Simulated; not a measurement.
Data sheet: GaN (DFT)

GaN:
```
GaN
1.0
    5.47050     0.00000     0.00000
    0.00000     5.47050     0.00000
    0.00000     0.00000     3.18330
Ga N
4 4
Direct
  0.32060   0.67940   0.00000
  0.67940   0.32060   0.00000
  0.82060   0.82060   0.50000
  0.17940   0.17940   0.50000
  0.31751   0.31751   0.00000
  0.68249   0.68249   0.00000
  0.18249   0.81751   0.50000
  0.81751   0.18249   0.50000
```

Space group P4_2/mnm (No. 136); conventional cell a = b = 5.4705 Å, c = 3.1833 Å, α = β = γ = 90.00°.

Method: PBEsol in a plane-wave PAW code. The cell and atoms are relaxed at this level. Other levels are named where they apply.

Cell and energy:

* **Volume per atom**: 11.91 Å³
* **Density**: 5.84 g/cm³
* **Formation energy from the elements (no fitted shifts)**: -0.52 eV/atom

Electronic structure:

* **Band gap**: 1.87 eV (smallest direct gap 1.88 eV)
* **Valence-band maximum**: on the M–Γ line, 89 % of the way from M
* **Conduction-band minimum**: at Γ
* **Electron effective mass**: 0.18 mₑ (isotropic)
* **Electron effective mass with spin–orbit coupling**: 0.18 mₑ (isotropic)
* **Hole effective mass**: 0.42, 1.7, 1.9 mₑ (principal values)
* **Hole effective mass with spin–orbit coupling**: 0.36, 0.47, 1.9 mₑ (principal values)
* **HSE06 gap on the PBEsol cell**: 3.18 eV
* **Gap with spin–orbit coupling**: 1.88 eV

Mechanics:

* **Bulk modulus (Birch–Murnaghan fit)**: 1740 kbar
* **Pressure derivative B′**: 4.1
* **Elastic constants (relaxed ions, GPa)**: C11 = 261, C12 = 121, C13 = 117, C33 = 369, C44 = 85.1, C66 = 95.9
* **Mechanical stability**: stable (all eigenvalues of C positive)
* **Hill bulk and shear moduli**: 176 and 87.9 GPa
* **Young's modulus**: 226 GPa
* **Poisson's ratio**: 0.29
* **Debye temperature from the elastic constants**: 564 K

Dielectric response:

Electronic dielectric constant ε∞ (DFPT): 5.73 (xx = yy), 5.70 (zz)
Static dielectric constant ε0 (ions relaxed, cell fixed): 10.7 (xx = yy), 8.94 (zz)
Born charges (a third of the trace): Ga +2.63, N -2.63 e

Phonons:

* **Highest zone-centre frequency (without LO–TO term)**: 21.86 THz
* **Zone-centre stability**: no imaginary mode at Γ
* **Dynamical stability on the path**: stable (no imaginary branch)
* **Zero-point energy**: 75.4 meV/atom
* **Vibrational entropy at 300 K**: 17.1 J/(K·mol of atoms)

The start of the workflow was typed in or built on a structure type; neither database checked (COD, Materials Project) lists it. It is not the phase usual at ambient conditions (space group No. 186, 216). Symmetry was held in the PBEsol relaxation. The references are the lowest solids computed at this level, not always the standard phases (solids in place of the gases). Scalar-relativistic: spin–orbit coupling is off unless named, which matters more the heavier the elements.

Potentials: the earlier of the program's two PAW sets. The files were generated under PBE; for other functionals the program regenerates the frozen cores, and for LDA and PBEsol the local potential too.
